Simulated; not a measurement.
TaS2:
```cif
data_S6Ta3
_chemical_formula_sum 'Ta3 S6'
_space_group_name_H-M_alt 'R3m :H'
_space_group_IT_number 160
_space_group_name_Hall 'R 3 -2"'
_cell_length_a 3.26971
_cell_length_b 3.26971
_cell_length_c 17.73308
_cell_angle_alpha 90.000
_cell_angle_beta 90.000
_cell_angle_gamma 120.000
loop_
_atom_site_label
_atom_site_type_symbol
_atom_site_symmetry_multiplicity
_atom_site_Wyckoff_symbol
_atom_site_fract_x
_atom_site_fract_y
_atom_site_fract_z
_atom_site_occupancy
Ta1 Ta 3 a 0.00000 0.00000 0.16665 1
S1 S 3 a 0.00000 0.00000 0.58771 1
S2 S 3 a 0.00000 0.00000 0.41263 1
```
(The calculation used a cell of 3 atoms; values per cell refer to that cell.)

Relaxed at zero pressure with LDA in a plane-wave PAW code.

Question: The volume is raised by 6 % and shape and atoms relax at that volume. What pressure results, and how do the axes share the change?

Answer: -1.6 GPa; a 0.6 %, b 0.6 %, c 4.8 %; the energy rises by 6 meV/atom.

Question: Give the new structure.

Answer: 
Space group R3m, hexagonal axes (No. 160); a = b = 3.288 Å, c = 18.592 Å, α = β = 90.00°, γ = 120.00°

| atom | site | symmetry | x | y | z |
|---|---|---|---|---|---|
| Ta | 3a | 3m | 0.0000 | 0.0000 | 0.1667 |
| S | 3a | 3m | 0.0000 | 0.0000 | 0.5835 |
| S | 3a | 3m | 0.0000 | 0.0000 | 0.4168 |

The phase is kept; no other phase was compared at this pressure.

The first step of the workflow began from a Materials Project structure, measured or hypothetical; the Crystallography Open Database copy checked does not list it. It is not the phase usual at ambient conditions (space group No. 164). The cell was relaxed with LDA under the symmetry of its start; its stability against distortions is not shown here. No spin polarisation was allowed. A crystal of weakly bound layers computed without a dispersion correction: the cell and the soft elastic constants depend strongly on that. Scalar-relativistic: spin–orbit coupling is off unless named, which matters more the heavier the elements.

Potentials: the later of the program's two PAW sets.
